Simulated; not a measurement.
# MoN, first-principles data

MoN:
```yaml
crystal:
  lattice:
    - [2.84401, 0.00000, 0.00000]
    - [-1.42200, 2.46298, 0.00000]
    - [0.00000, 0.00000, 2.82580]
  atoms:
    - { symbol: Mo, position: [0.00000, 0.00000, 0.00000] }
    - { symbol: N, position: [0.66667, 0.33333, 0.50000] }
```

Space group P-6m2 (No. 187); conventional cell a = b = 2.8440 Å, c = 2.8258 Å, α = β = 90.00°, γ = 120.00°.

Method: the unnamed program at the PBEsol level (PAW). The cell and atoms are relaxed at this level. Other levels are named where they apply.

### Cell and energy

```yaml
volume_per_atom: 9.90 Å³
density: 9.22 g/cm³
Formation energy from the elements (no fitted shifts): -0.50 eV/atom
```

### Electronic structure

```yaml
electronic_character: metallic (no gap)
Density of states at the Fermi level: 0.53 states/eV per atom (mean over ±0.08 eV)
Gap with spin–orbit coupling: none (metallic)
```

### Mechanics

```yaml
Bulk modulus (Birch–Murnaghan fit): 375 GPa
Pressure derivative B′: 4.4
Elastic constants (relaxed ions, GPa): C11 = 648, C12 = 192, C13 = 241, C33 = 778, C44 = 132
mechanical_stability: stable (all eigenvalues of C positive)
hill_bulk_and_shear_moduli: 378 and 185 GPa
Young's modulus: 476 GPa
Poisson's ratio: 0.29
debye_temperature_from_the_elastic_constants: 692 K
```

### Phonons

```yaml
highest_zone_centre_frequency: 62.9 meV
zone_centre_stability: no imaginary mode at Γ
```

The first step of the workflow began from a Materials Project structure, measured or hypothetical; the Crystallography Open Database copy checked does not list it. COD files the formula under space group No. 186. Whether it is the stable phase at ambient conditions was not checked. The cell was relaxed with PBEsol under the symmetry of its start. No spin polarisation was allowed. With an odd number of electrons in the cell and no spin polarisation, the count alone makes it a metal. As this level gives no gap, shear constants depend on the k-mesh and smearing (Fermi–Dirac, 0.1 eV here). As this level gives no gap, phonon frequencies hold no LO–TO term and depend on the k-mesh and smearing (Fermi–Dirac, 0.1 eV here). On the denser mesh and wider smearing of the elastic run this cell carries a stress of 0.3 GPa. The references are the lowest solids computed at this level, not always the standard phases (solids in place of the gases). Scalar-relativistic: spin–orbit coupling is off unless named, which matters more the heavier the elements.

Potentials: the earlier of the program's two PAW sets. The files were generated under PBE; for other functionals the program regenerates the frozen cores, and for LDA and PBEsol the local potential too.
